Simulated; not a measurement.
A starting guess for ScPt₃:

```
CELL_PARAMETERS angstrom
      3.95400     0.00000     0.00000
      0.00000     3.95400     0.00000
      0.00000     0.00000     3.95400
ATOMIC_POSITIONS crystal
  Sc 0.00000 0.00000 0.00000
  Pt 0.00000 0.50000 0.50000
  Pt 0.50000 0.00000 0.50000
  Pt 0.50000 0.50000 0.00000
```

Question: What pressure does r²SCAN (plane waves, PAW) find here?

Answer: 4.3 GPa.

Question: Cell and atoms are relaxed under the start's symmetry. What changes?

Answer: The volume grows by 1.9 % and the energy changes by -4 meV/atom; space group Pm-3m. Structure at the end of this first relaxation, on a coarse k-mesh:
```
CELL_PARAMETERS angstrom
      3.97878     0.00000     0.00000
      0.00000     3.97878     0.00000
      0.00000     0.00000     3.97878
ATOMIC_POSITIONS crystal
  Sc 0.00000 0.00000 0.00000
  Pt 0.00000 0.50000 0.50000
  Pt 0.50000 0.00000 0.50000
  Pt 0.50000 0.50000 0.00000
```

The workflow started from an entry of the Crystallography Open Database (COD). Its standing as an ambient phase is unchecked. Symmetry was held in the r²SCAN relaxation; whether a distortion lowers the energy is not shown. The run is not spin-polarised. Spin–orbit coupling is left out wherever it is not named.

Potentials: the later of the program's two PAW sets.
